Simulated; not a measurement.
CdIn2S4:
```yaml
crystal:
  lattice:
    - [0.00000, 5.42470, 5.42470]
    - [5.42470, 0.00000, 5.42470]
    - [5.42470, 5.42470, 0.00000]
  atoms:
    - { symbol: Cd, position: [0.50000, 0.50000, 0.50000] }
    - { symbol: Cd, position: [0.75000, 0.75000, 0.75000] }
    - { symbol: In, position: [0.12500, 0.12500, 0.12500] }
    - { symbol: In, position: [0.62500, 0.12500, 0.12500] }
    - { symbol: In, position: [0.12500, 0.12500, 0.62500] }
    - { symbol: In, position: [0.12500, 0.62500, 0.12500] }
    - { symbol: S, position: [0.88427, 0.88427, 0.88427] }
    - { symbol: S, position: [0.90282, 0.36573, 0.36573] }
    - { symbol: S, position: [0.88427, 0.88427, 0.34718] }
    - { symbol: S, position: [0.36573, 0.90282, 0.36573] }
    - { symbol: S, position: [0.34718, 0.88427, 0.88427] }
    - { symbol: S, position: [0.36573, 0.36573, 0.36573] }
    - { symbol: S, position: [0.88427, 0.34718, 0.88427] }
    - { symbol: S, position: [0.36573, 0.36573, 0.90282] }
```

Relaxed with PBEsol. PBEsol in a plane-wave PAW code gives a gap of 1.18 eV.

What gap does HSE06 give on the same cell (PAW)?

2.33 eV, 1.16 eV more. The hybrid was solved on a coarser mesh and at special points; the gap given is the minimum over both.

| k | v1 PBEsol | c1 PBEsol | v1 HSE06 | c1 HSE06 |
|---|---|---|---|---|
| Γ | -0.13 | 1.18 | -0.14 | 2.33 |
| X | -0.14 | 3.27 | ? | ? |
| L | -0.05 | 2.84 | ? | ? |
| W | -0.24 | 3.39 | ? | ? |
| K | -0.03 | 3.22 | ? | ? |

Top valence (v1) and lowest conduction level (c1) in eV from each method's valence maximum (which need not be a listed point): supply the withheld HSE06 values.


- L, v1 HSE06: -0.06
- L, c1 HSE06: 3.99
- X, v1 HSE06: -0.15
- X, c1 HSE06: 4.40
- K, v1 HSE06: -0.03
- K, c1 HSE06: 4.36
- W, v1 HSE06: -0.25
- W, c1 HSE06: 4.53

Cost on shared cores: the PBEsol run (SCF on a 5×5×5 mesh, then bands and DOS) about 2.9 core-minutes (a rough figure), the HSE06 run (SCF on 3×3×3, then a few points) roughly 10 core-minutes; the tasks are unlike.

Space group Fd-3m (spinel). The cell was relaxed with PBEsol under the symmetry of its start. Scalar-relativistic: spin–orbit coupling is off unless named, which matters more the heavier the elements.

Potentials: the later of the program's two PAW sets.
